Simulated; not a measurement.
TaSb2 (space group C2/m)

```xyz
6
Lattice="5.1125 -1.8166 0.0000 5.1125 1.8166 0.0000 -4.1907 0.0000 7.1427" Properties=species:S:1:pos:R:3 pbc="T T T"
Ta     5.2827     0.0000     5.7980
Ta     0.7516     0.0000     1.3447
Sb    -0.7268     0.0000     3.8178
Sb     6.7611     0.0000     3.3249
Sb     3.6666     0.0000     0.8123
Sb     2.3677     0.0000     6.3304
```

E(V) scan at fixed shape, V₀ the volume above. The atoms relax within the cell's symmetry.

Calculation: PBEsol (plane waves to 420 eV, PAW, scalar-relativistic). k mesh 14×14×7 (Γ-centred), Fermi-Dirac smearing 0.05 eV. Stress and pressure are positive under compression. At this level the bands of TaSb2 overlap by about 0.3 eV. Spin-orbit coupling is left out, though Sb and Ta are heavy. TaSb2 is run without spin polarisation. TaSb2 was relaxed with its symmetry unable to fall. This structure of TaSb2 comes from the Materials Project and wasn't matched to a measured cell, so whether it has been observed is unchecked.

At one point of the scan the stress tensor (GPa) is:

```
   -7.8      0.0     -0.2
    0.0     -6.6      0.0
   -0.2      0.0     -7.4
```

**Question.** Which point is it?
(A) V/V₀ = 1.080
(B) V/V₀ = 1.120
(C) V/V₀ = 1.040
(D) V/V₀ = 1.160

**Answer.** A, V/V₀ = 1.080

(Under strain, the slope of the energy per volume gives the stress and its curvature an elastic modulus.)
